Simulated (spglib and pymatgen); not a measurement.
A powder of SnSe₂ is trigonal.

Simulated powder pattern, Cu Kα, λ = 1.54184 Å (kinematic, ideal powder, no thermal factors, no anomalous dispersion; the 18 strongest lines at most, above 1 %, up to 2θ = 90°):

```
2θ (°)  I/Imax (%)
------  ----------
13.65           54
26.79          3.2
30.19          100
38.78           62
47.32           34
49.49           12
50.33           26
56.78          6.4
57.16           16
62.78           15
64.94          3.2
71.57          8.9
76.95           15
77.28           13
79.27          5.4
82.22           14
88.07          5.7
89.69          2.2
```

Question: What lattice and cell parameters give these lines?

Answer: Centring P, a = b = 3.8419 Å, c = 6.4859 Å, α = β = 90.00°, γ = 120.00°. Lines: 13.65° (0001), 26.79° (1 0 -1 0), 30.19° (0 1 -1 1)+(1 0 -1 1), 38.78° (0 1 -1 2)+(1 0 -1 2), 47.32° (1 1 -2 0), 49.49° (1 1 -2 1), 50.33° (1 0 -1 3)+(0 1 -1 3), 56.78° (0004), 57.16° (2 0 -2 1)+(0 2 -2 1), 62.78° (2 0 -2 2)+(0 2 -2 2), 64.94° (1 1 -2 3), 71.57° (0 2 -2 3)+(2 0 -2 3), 76.95° (1 1 -2 4), 77.28° (1 2 -3 1)+(2 1 -3 1), 79.27° (0 1 -1 5)+(1 0 -1 5), 82.22° (1 2 -3 2)+(2 1 -3 2), 88.07° (3 0 -3 0), 89.69° (3 0 -3 1)+(0 3 -3 1). The structure behind the pattern has space group P-3m1 (No. 164); the lines alone need not fix it.

The structure is the DFT-relaxed one (GGA, GGA+U or r2SCAN) of Materials Project entry mp-665. By spglib and pymatgen, symprec 0.01 Å.
